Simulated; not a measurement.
MgF2:
```yaml
crystal:
  lattice:
    - [4.55701, 0.00000, 0.00000]
    - [0.00000, 4.55701, 0.00000]
    - [0.00000, 0.00000, 3.01372]
  atoms:
    - { symbol: Mg, position: [0.50000, 0.50000, 0.50000] }
    - { symbol: Mg, position: [0.00000, 0.00000, 0.00000] }
    - { symbol: F, position: [0.69700, 0.69700, 0.00000] }
    - { symbol: F, position: [0.30300, 0.30300, 0.00000] }
    - { symbol: F, position: [0.80300, 0.19700, 0.50000] }
    - { symbol: F, position: [0.19700, 0.80300, 0.50000] }
```

Relaxed with LDA.

**Question.** Give the optical modes at the zone centre with their infrared and Raman activity from DFPT, the unnamed program at the LDA level (PAW).

**Answer.** Transverse frequencies, without the LO–TO term; a row sums one degenerate level.

```
ω (cm⁻¹)  degeneracy  IR ((D/Å)²/amu)  Raman (Å⁴/amu)  activity  symmetry
--------  ----------  ---------------  --------------  --------  --------
75                 1             0.00               0    silent       B1g
201                1             0.00               0    silent       B1u
235                2             7.21               0        IR        Eu
287                1             0.00               0    silent       A2g
303                2             0.00           0.061     Raman        Eg
422                1            13.18               0        IR       A2u
424                1             0.00            0.18     Raman       A1g
425                2             0.40               0        IR        Eu
446                1             0.00               0    silent       B1u
477                2            16.77               0        IR        Eu
524                1             0.00               0    silent       B2g
```

**Question.** How high does the top mode go among those that the LO–TO term moves?

**Answer.** 632 cm⁻¹ for q along x, 632 cm⁻¹ for q along y, 627 cm⁻¹ for q along z.

Space group P4_2/mnm (rutile). The LDA relaxation kept the symmetry of its start; phonons on a q-mesh show no instability.

Potentials: the earlier of the program's two PAW sets. The files were generated under PBE; for other functionals the program regenerates the frozen cores, and for LDA and PBEsol the local potential too.
